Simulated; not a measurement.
Method: PBE+U (U_eff = 4 eV on X's open shell), scalar-relativistic; collinear spin; PAW, 420 eV, Γ-centred 8×8×6 mesh, 0.05 eV Gaussian smearing. The datasets are the program's generated set soft_2.

The calculation on XPt, where X is one element, gave:

```
Space group                                  : Cmcm (No. 63)
Conventional cell                            : a = 3.935 Å, b = 10.882 Å, c = 4.461 Å, α = 90.00°, β = 90.00°, γ = 90.00°
Volume                                       : 23.87 Å³/atom
Band gap                                     : zero (metallic)
Density of states at the Fermi level         : 0.62 states/(eV·atom)
Magnetic state                               : ferromagnetic (the only order tried)
Site spin moments                            : X 6.89 μB
Spin moment of the cell                      : 14.56 μB
Bader charges                                : X 1.37; Pt -1.37 e
f electrons (orthogonalised atomic orbitals) : X 7.07
```

Sites: X on 4c, Pt on 4c.

Problem. Which element is X?
A. Ac
B. Th
C. Cm
D. Pa

Solution. C. X is Cm, so the compound is CmPt.

The start was a prototype's sites filled with these elements, not a measured cell.

These numbers lack spin–orbit coupling. The run wasn't fully tested for a lower electronic state. Site moments are of spin, integrated over atomic spheres. The moments were started parallel, and the real magnetic order may be another.

Cost: the run behind this (4 atoms in its input, 2 SCF iterations) needed 3.7 min of wall time on 2 threads (processor not recorded). The program was a development build.
